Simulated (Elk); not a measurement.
SrTb: levels along high-symmetry lines

```
CELL_PARAMETERS angstrom
3.81533 0.00000 0.00000
-1.90766 3.30417 0.00000
0.00000 0.00000 6.35777
ATOMIC_POSITIONS crystal
Sr 0.66667 0.33333 0.50000
Tb 0.33333 0.66667 0.00000
```

Atoms are numbered in the order listed.

Conventional cell: a = 3.815 Å, b = 3.815 Å, c = 6.358 Å, α = 90.00°, β = 90.00°, γ = 120.00°. Sr (atom 1) is surrounded by 6 Sr at 3.82 Å and 6 Tb at 3.87 Å. Tb (atom 2) has 6 Tb at 3.82 Å and 6 Sr at 3.87 Å as nearest neighbours.

The cell is the one relaxed in the Materials Project (mp-1186770), not relaxed further here; entries there can be hypothetical.

Where the f shell is localised, expect the real compound to differ from this run without U.

Runs of this kind can end on a higher state of the open shell or of the magnetic order, so this needn't be the ground state of the method.

Spin–orbit coupling is left out, though it moves levels of the heavy atoms by tenths of an eV or more.

Computed with DFT, PBE, all-electron APW+lo, Dirac cores, scalar-relativistic bands in Elk 11.2.3 with local patches.

Numerical set-up: a Γ-centred 9×9×5 k mesh, Fermi–Dirac smearing of 0.0544 eV, R·Kmax = 8 on the mean sphere radius, lmax = 10, spin-polarised from start moments Tb2 up, ending with a cell moment of 6.45 μB; local orbitals for empty d or f shells were added to the species files; no run of a second program bears this one out, and levels, gaps and moments can depend on Elk's basis and start.

Points in fractions of the reciprocal vectors of this cell: Γ (0, 0, 0), M (0.5, 0, 0), K (0.333, 0.333, 0), A (0, 0, 0.5), L (0.5, 0, 0.5), H (0.333, 0.333, 0.5). The path joins them by straight lines in the order Γ–M–K–Γ–A–L–H–A–L; legs that retrace an earlier one aren't tabulated. Energies are in eV from the Fermi level.

Question: Metal or insulator at this level of theory?

Answer: No gap opens: metallic or semimetallic.

Question: Tabulate bands 8 to 14 of the spin-down channel, counted from the lowest band of the run, along the path.

Answer: 
```json
{"k (1/Å)": "0.00", "point": "Γ", "band 8": "-17.63", "band 9": "-3.94", "band 10": "-1.23", "band 11": "0.02", "band 12": "0.08", "band 13": "0.09", "band 14": "0.47"}
{"k (1/Å)": "0.13", "point": "", "band 8": "-17.64", "band 9": "-3.85", "band 10": "-1.14", "band 11": "0.02", "band 12": "0.07", "band 13": "0.09", "band 14": "0.47"}
{"k (1/Å)": "0.25", "point": "", "band 8": "-17.65", "band 9": "-3.58", "band 10": "-0.88", "band 11": "0.01", "band 12": "0.06", "band 13": "0.08", "band 14": "0.45"}
{"k (1/Å)": "0.38", "point": "", "band 8": "-17.67", "band 9": "-3.17", "band 10": "-0.51", "band 11": "0.00", "band 12": "0.05", "band 13": "0.08", "band 14": "0.38"}
{"k (1/Å)": "0.51", "point": "", "band 8": "-17.69", "band 9": "-2.64", "band 10": "-0.19", "band 11": "-0.02", "band 12": "0.04", "band 13": "0.11", "band 14": "0.25"}
{"k (1/Å)": "0.63", "point": "", "band 8": "-17.71", "band 9": "-2.06", "band 10": "-0.10", "band 11": "-0.03", "band 12": "0.03", "band 13": "0.09", "band 14": "0.12"}
{"k (1/Å)": "0.76", "point": "", "band 8": "-17.73", "band 9": "-1.48", "band 10": "-0.19", "band 11": "-0.05", "band 12": "-0.03", "band 13": "0.03", "band 14": "0.07"}
{"k (1/Å)": "0.89", "point": "", "band 8": "-17.73", "band 9": "-1.04", "band 10": "-0.38", "band 11": "-0.10", "band 12": "-0.06", "band 13": "0.03", "band 14": "0.04"}
{"k (1/Å)": "0.95", "point": "M", "band 8": "-17.73", "band 9": "-0.96", "band 10": "-0.42", "band 11": "-0.11", "band 12": "-0.06", "band 13": "0.03", "band 14": "0.04"}
{"k (1/Å)": "1.01", "point": "", "band 8": "-17.73", "band 9": "-0.94", "band 10": "-0.41", "band 11": "-0.10", "band 12": "-0.06", "band 13": "0.03", "band 14": "0.04"}
{"k (1/Å)": "1.13", "point": "", "band 8": "-17.73", "band 9": "-0.79", "band 10": "-0.27", "band 11": "-0.07", "band 12": "-0.05", "band 13": "0.02", "band 14": "0.06"}
{"k (1/Å)": "1.26", "point": "", "band 8": "-17.73", "band 9": "-0.52", "band 10": "-0.10", "band 11": "-0.04", "band 12": "-0.01", "band 13": "0.02", "band 14": "0.11"}
{"k (1/Å)": "1.38", "point": "", "band 8": "-17.73", "band 9": "-0.23", "band 10": "-0.04", "band 11": "-0.01", "band 12": "0.01", "band 13": "0.05", "band 14": "0.22"}
{"k (1/Å)": "1.50", "point": "K", "band 8": "-17.73", "band 9": "-0.12", "band 10": "-0.03", "band 11": "0.02", "band 12": "0.06", "band 13": "0.07", "band 14": "0.27"}
{"k (1/Å)": "1.62", "point": "", "band 8": "-17.73", "band 9": "-0.30", "band 10": "-0.04", "band 11": "-0.03", "band 12": "0.02", "band 13": "0.06", "band 14": "0.28"}
{"k (1/Å)": "1.74", "point": "", "band 8": "-17.73", "band 9": "-0.84", "band 10": "-0.05", "band 11": "-0.02", "band 12": "0.03", "band 13": "0.05", "band 14": "0.35"}
{"k (1/Å)": "1.87", "point": "", "band 8": "-17.74", "band 9": "-1.49", "band 10": "-0.04", "band 11": "-0.02", "band 12": "0.04", "band 13": "0.08", "band 14": "0.46"}
{"k (1/Å)": "1.99", "point": "", "band 8": "-17.75", "band 9": "-2.12", "band 10": "-0.04", "band 11": "-0.03", "band 12": "0.04", "band 13": "0.17", "band 14": "0.38"}
{"k (1/Å)": "2.11", "point": "", "band 8": "-17.71", "band 9": "-2.72", "band 10": "-0.16", "band 11": "-0.02", "band 12": "0.04", "band 13": "0.14", "band 14": "0.29"}
{"k (1/Å)": "2.23", "point": "", "band 8": "-17.67", "band 9": "-3.22", "band 10": "-0.54", "band 11": "0.00", "band 12": "0.04", "band 13": "0.09", "band 14": "0.40"}
{"k (1/Å)": "2.35", "point": "", "band 8": "-17.65", "band 9": "-3.61", "band 10": "-0.90", "band 11": "0.01", "band 12": "0.06", "band 13": "0.09", "band 14": "0.45"}
{"k (1/Å)": "2.48", "point": "", "band 8": "-17.64", "band 9": "-3.85", "band 10": "-1.15", "band 11": "0.02", "band 12": "0.07", "band 13": "0.09", "band 14": "0.47"}
{"k (1/Å)": "2.60", "point": "Γ", "band 8": "-17.63", "band 9": "-3.94", "band 10": "-1.23", "band 11": "0.02", "band 12": "0.08", "band 13": "0.09", "band 14": "0.47"}
{"k (1/Å)": "2.71", "point": "", "band 8": "-17.63", "band 9": "-3.87", "band 10": "-1.33", "band 11": "0.02", "band 12": "0.08", "band 13": "0.09", "band 14": "0.47"}
{"k (1/Å)": "2.82", "point": "", "band 8": "-17.63", "band 9": "-3.67", "band 10": "-1.60", "band 11": "0.02", "band 12": "0.08", "band 13": "0.10", "band 14": "0.47"}
{"k (1/Å)": "2.93", "point": "", "band 8": "-17.63", "band 9": "-3.36", "band 10": "-2.01", "band 11": "0.03", "band 12": "0.08", "band 13": "0.10", "band 14": "0.47"}
{"k (1/Å)": "3.04", "point": "", "band 8": "-17.63", "band 9": "-2.96", "band 10": "-2.47", "band 11": "0.03", "band 12": "0.08", "band 13": "0.10", "band 14": "0.48"}
{"k (1/Å)": "3.09", "point": "A", "band 8": "-17.63", "band 9": "-2.80", "band 10": "-2.64", "band 11": "0.03", "band 12": "0.08", "band 13": "0.10", "band 14": "0.49"}
{"k (1/Å)": "3.16", "point": "", "band 8": "-17.63", "band 9": "-2.78", "band 10": "-2.62", "band 11": "0.03", "band 12": "0.08", "band 13": "0.10", "band 14": "0.48"}
{"k (1/Å)": "3.28", "point": "", "band 8": "-17.64", "band 9": "-2.62", "band 10": "-2.46", "band 11": "0.02", "band 12": "0.06", "band 13": "0.09", "band 14": "0.47"}
{"k (1/Å)": "3.41", "point": "", "band 8": "-17.66", "band 9": "-2.32", "band 10": "-2.17", "band 11": "0.01", "band 12": "0.05", "band 13": "0.07", "band 14": "0.46"}
{"k (1/Å)": "3.54", "point": "", "band 8": "-17.68", "band 9": "-1.94", "band 10": "-1.79", "band 11": "-0.01", "band 12": "0.04", "band 13": "0.05", "band 14": "0.45"}
{"k (1/Å)": "3.66", "point": "", "band 8": "-17.70", "band 9": "-1.55", "band 10": "-1.40", "band 11": "-0.03", "band 12": "0.03", "band 13": "0.04", "band 14": "0.43"}
{"k (1/Å)": "3.79", "point": "", "band 8": "-17.72", "band 9": "-1.23", "band 10": "-1.09", "band 11": "-0.04", "band 12": "0.02", "band 13": "0.03", "band 14": "0.42"}
{"k (1/Å)": "3.92", "point": "", "band 8": "-17.73", "band 9": "-1.03", "band 10": "-0.91", "band 11": "-0.05", "band 12": "0.02", "band 13": "0.02", "band 14": "0.41"}
{"k (1/Å)": "4.04", "point": "L", "band 8": "-17.73", "band 9": "-0.98", "band 10": "-0.85", "band 11": "-0.06", "band 12": "0.02", "band 13": "0.02", "band 14": "0.40"}
{"k (1/Å)": "4.16", "point": "", "band 8": "-17.73", "band 9": "-0.90", "band 10": "-0.77", "band 11": "-0.06", "band 12": "0.01", "band 13": "0.03", "band 14": "0.40"}
{"k (1/Å)": "4.29", "point": "", "band 8": "-17.73", "band 9": "-0.68", "band 10": "-0.56", "band 11": "-0.05", "band 12": "-0.01", "band 13": "0.03", "band 14": "0.38"}
{"k (1/Å)": "4.41", "point": "", "band 8": "-17.72", "band 9": "-0.36", "band 10": "-0.25", "band 11": "-0.04", "band 12": "-0.02", "band 13": "0.05", "band 14": "0.34"}
{"k (1/Å)": "4.53", "point": "", "band 8": "-17.72", "band 9": "-0.14", "band 10": "-0.04", "band 11": "0.02", "band 12": "0.05", "band 13": "0.17", "band 14": "0.26"}
{"k (1/Å)": "4.59", "point": "H", "band 8": "-17.72", "band 9": "-0.12", "band 10": "-0.05", "band 11": "0.02", "band 12": "0.14", "band 13": "0.20", "band 14": "0.30"}
{"k (1/Å)": "4.65", "point": "", "band 8": "-17.72", "band 9": "-0.14", "band 10": "-0.04", "band 11": "0.02", "band 12": "0.05", "band 13": "0.17", "band 14": "0.26"}
{"k (1/Å)": "4.77", "point": "", "band 8": "-17.72", "band 9": "-0.35", "band 10": "-0.24", "band 11": "-0.04", "band 12": "-0.01", "band 13": "0.04", "band 14": "0.34"}
{"k (1/Å)": "4.90", "point": "", "band 8": "-17.73", "band 9": "-0.72", "band 10": "-0.59", "band 11": "-0.04", "band 12": "-0.01", "band 13": "0.04", "band 14": "0.39"}
{"k (1/Å)": "5.02", "point": "", "band 8": "-17.74", "band 9": "-1.13", "band 10": "-0.99", "band 11": "-0.04", "band 12": "0.00", "band 13": "0.05", "band 14": "0.42"}
{"k (1/Å)": "5.14", "point": "", "band 8": "-17.72", "band 9": "-1.56", "band 10": "-1.41", "band 11": "-0.03", "band 12": "0.01", "band 13": "0.06", "band 14": "0.44"}
{"k (1/Å)": "5.26", "point": "", "band 8": "-17.69", "band 9": "-1.98", "band 10": "-1.83", "band 11": "-0.01", "band 12": "0.03", "band 13": "0.07", "band 14": "0.46"}
{"k (1/Å)": "5.38", "point": "", "band 8": "-17.66", "band 9": "-2.35", "band 10": "-2.20", "band 11": "0.01", "band 12": "0.05", "band 13": "0.08", "band 14": "0.47"}
{"k (1/Å)": "5.51", "point": "", "band 8": "-17.64", "band 9": "-2.63", "band 10": "-2.48", "band 11": "0.02", "band 12": "0.06", "band 13": "0.09", "band 14": "0.48"}
{"k (1/Å)": "5.63", "point": "", "band 8": "-17.63", "band 9": "-2.78", "band 10": "-2.62", "band 11": "0.02", "band 12": "0.08", "band 13": "0.10", "band 14": "0.48"}
{"k (1/Å)": "5.69", "point": "A", "band 8": "-17.63", "band 9": "-2.80", "band 10": "-2.64", "band 11": "0.03", "band 12": "0.08", "band 13": "0.10", "band 14": "0.49"}
```

Timing: the Elk run behind this (2 atoms in its input) took 11 min of wall time on one thread of Arm Neoverse N1. Launch command: `OMP_NUM_THREADS=1 elk`. The host was shared with other jobs, which can slow a run.
